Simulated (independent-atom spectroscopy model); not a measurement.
Calculated: specular X-ray reflectivity by Parratt recursion with Névot-Croce roughness and Henke factors; no beam divergence or background; θ is the grazing angle of incidence, not 2θ. Photon energy 8047.8 eV (λ = 1.5406 Å).

Q: A film of C lies on SiC (density 3.21 g/cm³, roughness 0.72 nm). What thickness, density and surface roughness give this curve?

```tsv
θ (°)	log₁₀ R
0.07	0.00
0.09	0.00
0.11	0.00
0.13	0.00
0.15	0.00
0.17	0.00
0.19	0.00
0.21	-0.01
0.23	-0.09
0.25	-0.05
0.27	-1.26
0.29	-0.94
0.31	-1.08
0.33	-1.76
0.35	-2.88
0.37	-1.79
0.39	-1.69
0.41	-1.99
0.43	-2.89
0.45	-2.75
0.47	-2.24
0.49	-2.20
0.51	-2.51
0.53	-3.31
0.55	-3.12
0.57	-2.65
0.59	-2.59
0.61	-2.85
0.63	-3.50
0.65	-3.53
0.67	-3.03
0.69	-2.91
0.71	-3.09
0.73	-3.60
0.75	-3.92
0.77	-3.40
0.79	-3.21
0.81	-3.30
0.83	-3.68
0.85	-4.17
0.87	-3.78
0.89	-3.50
0.91	-3.50
0.93	-3.76
0.95	-4.25
0.97	-4.15
0.99	-3.80
1.01	-3.71
1.03	-3.86
1.05	-4.25
```

A: The curve was made with thickness 40.2 nm, density 2.07 g/cm³ and roughness 0.28 nm. In a fit the fringe spacing fixes the thickness, the fringe contrast the density (the film is lighter than the substrate, whose critical angle can dominate), and the decay at high angle the roughness. Three successive clear minima on this grid, from 0.75° to 0.95°, give λ/(2Δsin θ) ≈ 44 nm without a refraction correction.
